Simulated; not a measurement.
The relaxed structure here is a generated cell of CuI: the first start was made by placing the elements on the sites of a structure type, and the end was not matched to a known phase here, so it may be hypothetical. Known forms of CuI include space group No. 216.

A relaxed structure of CuI. Space group Pm-3m (No. 221), CsCl type. All values below come from PBEsol (plane waves to 420 eV, PAW, scalar-relativistic).

```cif
data_CuI
_chemical_formula_sum 'Cu1 I1'
_space_group_name_H-M_alt 'Pm-3m'
_space_group_IT_number 221
_space_group_name_Hall '-P 4 2 3'
_cell_length_a 3.53906
_cell_length_b 3.53906
_cell_length_c 3.53906
_cell_angle_alpha 90.000
_cell_angle_beta 90.000
_cell_angle_gamma 90.000
loop_
_atom_site_label
_atom_site_type_symbol
_atom_site_symmetry_multiplicity
_atom_site_Wyckoff_symbol
_atom_site_fract_x
_atom_site_fract_y
_atom_site_fract_z
_atom_site_occupancy
Cu1 Cu 1 a 0.00000 0.00000 0.00000 1
I1 I 1 b 0.50000 0.50000 0.50000 1
```

```yaml
volume_per_atom: 22.16 Å³
band_gap: no gap (metallic)
Density of states at the Fermi level: about 0.75 states/eV/atom (0.05 eV Fermi–Dirac broadening, 13×13×13 k-mesh)
shortest_distances: Cu–I 3.06 Å; I–I 3.54 Å; Cu–Cu 3.54 Å
k-mesh: 13×13×13
```

Band energies at high-symmetry points (eV from the Fermi level; labels of this space group; no spin-orbit coupling), from −5 eV up to 1.1 eV:

| point | energies |
|---|---|
| Γ | -2.28 -2.28 -1.76 -1.76 -1.76 -1.71 -1.71 -1.71 -0.20 |
| X | -2.56 -2.56 -2.15 -1.74 -1.57 0.18 0.18 |
| M | -2.48 -1.93 -1.93 -1.76 -1.58 -0.54 -0.12 |
| R | -4.74 -4.74 -4.74 -1.57 -1.57 -0.77 -0.77 -0.77 |

No spin polarisation in the result.

The run could not lower the symmetry of its start; a shaken copy of this end point relaxes with PBEsol to F-43m (No. 216), 0.71 eV/atom lower.
